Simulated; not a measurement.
Q: Free-standing sheets of Te, β-tellurene-type layer and C2H, diamond (111) sheet of 2 bilayers layer are relaxed with the unnamed program at the PBE level (PAW). Aligned at the vacuum level, what band offsets and what type of junction result?

A: Te: VBM -4.84, CBM -3.57 eV; C2H: VBM -4.11, CBM -1.08 eV. Valence offset 0.72 eV (C2H higher), conduction offset 2.49 eV (Te lower): type II (staggered).

Natural alignment of Kohn–Sham levels: no interface dipole, strain or quasiparticle shift.

All cells were relaxed under the symmetry of their starts (and spin orders); stability against distortions was not tested throughout. Scalar-relativistic: spin–orbit coupling is off unless named, which matters more the heavier the elements. Constructed layers (a layer type filled with these elements): Te, β-tellurene-type layer; C2H, diamond (111) sheet of 2 bilayers layer.

Potentials: the later of the program's two PAW sets.

Edges and masses are those of Kohn–Sham bands, whose gap is no quasiparticle gap.
